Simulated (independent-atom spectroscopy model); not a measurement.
## Na₅WNO₄: electron backscattering and penetration

Material: Na₅WNO₄, density 3.977 g/cm³ (from a DFT-relaxed cell). Simulated by single-scattering Monte Carlo in a thick homogeneous target (6000 tracks per energy, so values carry statistical noise): Dirac partial-wave elastic cross sections of free atoms and continuous slowing down by the Joy-Luo formula, without straggling or secondary electrons. Tracks are followed down to 3 % of the beam energy or 100 eV, whichever is larger.

Beam tilt 60° from the normal.

```tsv
beam (keV)	backscatter coefficient	mean exit energy / beam energy	depth holding 99 % of tracks (nm)	median deposition depth (nm)	radius holding 90 % of exits (nm)
15	0.48	0.77	1300	340	830
20	0.49	0.77	2100	550	1300
50	0.51	0.78	9600	2500	5700
```

Run: 1.7 s of CPU time on 1 thread of Intel(R) Xeon(R) Processor @ 2.60GHz (shared host), peak memory 0.87 GiB.
